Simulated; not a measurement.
Input:

Input:
```yaml
crystal:
  lattice:
    - [4.3982277198, 0.0, 0.0]
    - [0.0, 4.3982277198, 0.0]
    - [0.0, 0.0, 2.5379499736]
  atoms:
    - { symbol: B, position: [0.1741384932, 0.8258615068, 0.5] }
    - { symbol: B, position: [0.8258615068, 0.1741384932, 0.5] }
    - { symbol: B, position: [0.6741384932, 0.6741384932, 0.0] }
    - { symbol: B, position: [0.3258615068, 0.3258615068, 0.0] }
    - { symbol: N, position: [0.8123947723, 0.8123947723, 0.5] }
    - { symbol: N, position: [0.1876052277, 0.1876052277, 0.5] }
    - { symbol: N, position: [0.6876052277, 0.3123947723, 0.0] }
    - { symbol: N, position: [0.3123947723, 0.6876052277, 0.0] }
kpoints:
  mp_grid: { grid: [6, 6, 11] }
basis: { xc_grid: 2 }
hamiltonian:
  xc: pbesol
  pseudopotentials: { paw: { folder: ./paw }, kind: paw }
scf:
  occupations: { method: gaussian, width: 0.01 }
relax:
  f_tol: 0.002
  max_steps: 60
  cell: { stress_tol: 0.03 }
output: { eigenvalues: true }
```

Output (shortened):

```
Pseudopotential: B, paw, valence charge 3
Pseudopotential: N, paw, valence charge 5
Functional definition: PBEsol
Crystal: 8 atoms, lattice volume = 49.095 Å³
Basis set: ecut = 420 eV, 993 PW (Γ), exchange–correlation on 60×60×36 points (8 copies of the dense FFT grid, shifted against one another)
Bands: 24, of which v1, the nominal top of the filled ones, is band 16 counted from 1 (15 counted from 0)
Symmetry: 16 space group operations
Space group: P42/mnm (ITA 136), of the structure as read, at distance tolerance 3.7e-5 Å
k-points: 60 of 396
SCF iter   1: F=—  HF=-2137.308657 eV  |F-HF|=—  |Δ(HF+E_count)|=         —  Δρ=1.41e-1  dr2=8.21e0  ethr=3.10e-3  ⟨swp⟩=6.0  Hψ=6511  notcnv=0
preconditioner: auto → none
SCF iter   2: F=—  HF=-2134.711678 eV  |F-HF|=—  |Δ(HF+E_count)|=    2.60e0  Δρ=6.12e-2  dr2=9.92e-1  ethr=3.10e-3  ⟨swp⟩=3.0  Hψ=3543  notcnv=0  defer=138
SCF iter   3: F=—  HF=-2134.477916 eV  |F-HF|=—  |Δ(HF+E_count)|=   2.34e-1  Δρ=2.14e-2  dr2=1.30e-1  ethr=3.10e-3  ⟨swp⟩=2.2  Hψ=2422  notcnv=0  defer=138
SCF iter   4: F=—  HF=-2134.458182 eV  |F-HF|=—  |Δ(HF+E_count)|=   1.97e-2  Δρ=2.55e-3  dr2=1.35e-3  ethr=4.07e-4  ⟨swp⟩=3.0  Hψ=2602  notcnv=0  defer=138
SCF iter   5: F=—  HF=-2134.458375 eV  |F-HF|=—  |Δ(HF+E_count)|=   1.93e-4  Δρ=4.13e-4  dr2=4.58e-5  ethr=4.22e-6  ⟨swp⟩=2.4  Hψ=2362  notcnv=0  defer=138
SCF iter   6: F=—  HF=-2134.458328 eV  |F-HF|=—  |Δ(HF+E_count)|=   4.74e-5  Δρ=4.35e-5  dr2=4.71e-7  ethr=1.43e-7  ⟨swp⟩=2.2  Hψ=2255  notcnv=0  defer=138
SCF iter   7: F=-2134.458328 eV  HF=-2134.458328 eV  |F-HF|=4.56e-8  |Δ(HF+E_count)|=   9.81e-8  Δρ=1.37e-5  dr2=5.87e-8  ethr=3.13e-10  ⟨swp⟩=10.5  Hψ=7340  notcnv=0
SCF 1 converged in 7 iterations: F = -2134.458328 eV  dr2 = 5.87e-8
relax step   1: F+E_penalty+E_count = -2134.45832762 eV  Δ(F+E_penalty+E_count) = +0.000e0 eV  max|allowed force component| = 2.416e-3 eV/Å  Δτ_max = 0.0000 Å  P = +0.000 GPa  Ω = 49.095 Å³  (7 SCF iters, dr2 threshold 1.00e-7 eV, accepted)
Crystal: 8 atoms, lattice volume = 49.095 Å³
iter 1 solved again at ethr=1.74e-10 eV; its pass at ethr=3.10e-3 eV (dr2=5.56e-8 eV) is discarded
SCF iter   1: F=—  HF=-2134.458369 eV  |F-HF|=—  |Δ(HF+E_count)|=         —  Δρ=1.48e-5  dr2=5.85e-8  ethr=1.74e-10  ⟨swp⟩=2.2  Hψ=7131  notcnv=0
preconditioner: auto → none
SCF iter   2: F=—  HF=-2134.458328 eV  |F-HF|=—  |Δ(HF+E_count)|=   4.10e-5  Δρ=4.74e-6  dr2=4.93e-9  ethr=1.74e-10  ⟨swp⟩=2.0  Hψ=2400  notcnv=0
SCF iter   3: F=—  HF=-2134.458328 eV  |F-HF|=—  |Δ(HF+E_count)|=  9.51e-10  Δρ=2.25e-6  dr2=7.64e-10  ethr=1.54e-11  ⟨swp⟩=2.9  Hψ=2580  notcnv=0
SCF iter   4: F=-2134.458328 eV  HF=-2134.458328 eV  |F-HF|=1.82e-11  |Δ(HF+E_count)|=  1.82e-12  Δρ=9.33e-7  dr2=1.38e-10  ethr=1.14e-12  ⟨swp⟩=4.0  Hψ=4131  notcnv=0
SCF 2 converged in 4 iterations: F = -2134.458328 eV  dr2 = 1.38e-10
relax step   2: F+E_penalty+E_count = -2134.45832762 eV  Δ(F+E_penalty+E_count) = -4.528e-9 eV  max|allowed force component| = 1.414e-3 eV/Å  Δτ_max = 0.0000 Å  P = -0.001 GPa  Ω = 49.095 Å³  energy of the carried Pulay correction = -4.465e-7 eV  (4 SCF …
Crystal: 8 atoms, lattice volume = 49.095 Å³
iter 1 solved again at ethr=2.76e-8 eV; its pass at ethr=3.10e-3 eV (dr2=8.84e-6 eV) is discarded
SCF iter   1: F=—  HF=-2134.458369 eV  |F-HF|=—  |Δ(HF+E_count)|=         —  Δρ=1.59e-6  dr2=3.69e-10  ethr=2.76e-8  ⟨swp⟩=3.2  Hψ=11137  notcnv=0
preconditioner: auto → none
SCF iter   2: F=—  HF=-2134.458328 eV  |F-HF|=—  |Δ(HF+E_count)|=   4.11e-5  Δρ=1.05e-6  dr2=1.99e-10  ethr=1.15e-12  ⟨swp⟩=3.0  Hψ=3243  notcnv=0
SCF iter   3: F=—  HF=-2134.458328 eV  |F-HF|=—  |Δ(HF+E_count)|=  2.05e-11  Δρ=6.04e-7  dr2=4.38e-11  ethr=1.00e-12  ⟨swp⟩=2.0  Hψ=2150  notcnv=0
SCF iter   4: F=-2134.458328 eV  HF=-2134.458328 eV  |F-HF|=1.82e-12  |Δ(HF+E_count)|=  1.68e-11  Δρ=1.49e-7  dr2=4.57e-12  ethr=1.00e-12  ⟨swp⟩=5.1  Hψ=5343  notcnv=0
SCF 3 converged in 4 iterations: F = -2134.458328 eV  dr2 = 4.57e-12
relax step   3: F+E_penalty+E_count = -2134.45832762 eV  Δ(F+E_penalty+E_count) = -1.228e-11 eV  max|allowed force component| = 1.411e-3 eV/Å  Δτ_max = 0.0000 Å  P = -0.001 GPa  Ω = 49.095 Å³  stress off target by 1.19e-3 GPa  SCF on the basis re-selected at …
basis re-selected at this cell: Δ(F+E_penalty+E_count) = -1.228e-11 eV, ΔP =  0.000 GPa vs the last step
the relaxation is at rest under the 16 symmetry operations that the run kept from its start: a minimum is not shown …
SCF converged after 4 iterations
Stability not checked: this state was not tested for a lower state beside it, because too few of the mixer's solves of this state at the end of the SCF gave a …
Free energy (F): -2134.458328 eV
Harris-Foulkes:  -2134.458328 eV  (|F-HF|=1.82e-12)
Internal energy: -2134.458328 eV  (E = F + TS)
E sigma→0 (E₀):  -2134.458328 eV
Fermi energy:    12.890505 eV
--- Per-component energies (eV) ---
  E_band       = 84.123247
  E_kinetic    = 732.228640
  E_local      = -703.444204  (includes V_loc(G=0)·N_el)
  E_nonlocal   = 169.882990
  E_hartree    = 219.067820
  E_xc         = -369.495965
  E_vxc        = -458.615901  (∫ρ·V_xc dr)
  E_paw        = -795.179543  (= ΣΔE_a)
  E_vpaw       = -94.067531  (= ΣTr[D̂ρ^β])
  E_aug_tail   = 0.003653  (compensation charges beyond the density's cutoff)
  E_ewald      = -1387.692959
  E_core_change = 0.171239  (= ΣΔE_core)
  E_smearing   =  0.000000  (= −TS)
  E_closure    = 0.000000  (closes the sum)
  Σ components = -2134.458328   (vs F -2134.458328, Δ=0.00e0)
  [band-id]    e_kinetic+e_local+e_nonlocal+2·e_hartree+e_vxc+e_vpaw+e_augmentation_tail = 84.123288   (vs E_band 84.123247, Δ=4.10e-5)
--- Forces (eV/Å), atoms counted from 1 ---
  atom   1  B     -0.00141133     0.00141133     0.00000000
  atom   2  B      0.00141133    -0.00141133     0.00000000
  atom   3  B     -0.00141133    -0.00141133     0.00000000
  atom   4  B      0.00141133     0.00141133     0.00000000
  atom   5  N      0.00140227     0.00140227     0.00000000
  atom   6  N     -0.00140227    -0.00140227     0.00000000
  atom   7  N     -0.00140227     0.00140227     0.00000000
  atom   8  N      0.00140227    -0.00140227     0.00000000
  max |Σ_I F_I| component: 6.25e-17 eV/Å
--- Stress (GPa, compression-positive) ---
       -0.001191       0.000000       0.000000
        0.000000      -0.001191       0.000000
        0.000000       0.000000       0.000734
  P = ⅓ Tr σ = -0.0005 GPa (-0.005 kbar)
--- Band table (eV; the first three rows and the last of 60) ---
  k-point 0: bands = ["-9.6198", "-5.5102", "-5.5102", "-5.2790", "0.6779", "1.2107", "3.2765", "3.2765", "4.8838", "5.6112", "8.2483", "8.2483", "10.1529", "10.3433", "10.5764", "10.5764", "17.6099", "18.0913", "19.0619", "19.0619", "19.1140", "19.9651", "20.9117", "20.9117"]
  k-point 1: bands = ["-9.4874", "-5.4063", "-5.4063", "-5.2028", "0.7245", "1.3667", "3.3923", "3.3923", "4.7888", "5.0664", "7.7015", "7.7015", "9.6520", "10.1826", "10.4409", "10.4409", "16.9841", "18.4476", "19.2057", "19.2057", "19.9464", "20.0579", "21.5409", "21.5788"]
  k-point 2: bands = ["-9.0947", "-5.1064", "-5.1064", "-5.0130", "0.8084", "1.8297", "3.7241", "3.7241", "3.9303", "4.4477", "6.4286", "6.4286", "8.4641", "9.6737", "10.0058", "10.0058", "15.7840", "19.5120", "19.5120", "20.3083", "20.4251", "20.8074", "22.8785", "23.1508"]
  k-point 59: bands = ["-5.6357", "-5.6357", "-4.2890", "-4.2890", "0.2687", "0.2687", "1.4204", "1.4204", "5.2067", "5.2067", "6.9360", "6.9360", "7.5070", "7.5070", "8.0738", "8.0738", "16.7762", "16.7762", "17.6232", "17.6232", "18.9768", "18.9768", "20.6227", "20.6227"]
--- Relaxed structure (2 steps of the walk, 2 accepted, 1 SCFs on fresh bases) ---
  F+E_penalty+E_count = -2134.45832762 eV   max|allowed force component| = 1.411e-3 eV/Å   (the final SCF, on the basis selected at the relaxed cell)
  cell:  # Å, volume = 49.0953 Å³
    - [4.39822853975383, 0.0, 0.0]
    - [0.0, 4.39822853975383, 0.0]
    - [0.0, 0.0, 2.537955281974272]
  atoms:
    - { symbol: B, position: [0.17413106647361928, 0.8258689335263806, 0.5] }
    - { symbol: B, position: [0.8258689335263806, 0.17413106647361928, 0.5] }
    - { symbol: B, position: [0.6741310664736193, 0.6741310664736193, 0.0] }
    - { symbol: B, position: [0.32586893352638063, 0.32586893352638063, 0.0] }
    - { symbol: N, position: [0.8123930861662643, 0.8123930861662643, 0.5] }
    - { symbol: N, position: [0.18760691383373562, 0.18760691383373562, 0.5] }
    - { symbol: N, position: [0.6876069138337356, 0.3123930861662644, 0.0] }
    - { symbol: N, position: [0.3123930861662644, 0.6876069138337356, 0.0] }
```

Cost: very roughly 7 core-seconds on shared cores.

Space group P4_2/mnm. The workflow started from a Materials Project entry (that database holds measured and hypothetical structures alike); the Crystallography Open Database copy checked does not list it. It is not the phase usual at ambient conditions (space group No. 186, 194, 216). Symmetry was held in the PBEsol relaxation; its stability against distortions is not shown here.

Potentials: the earlier of the program's two PAW sets. The files were generated under PBE; for other functionals the program regenerates the frozen cores, and for LDA and PBEsol the local potential too.

The program is a plane-wave DFT code.
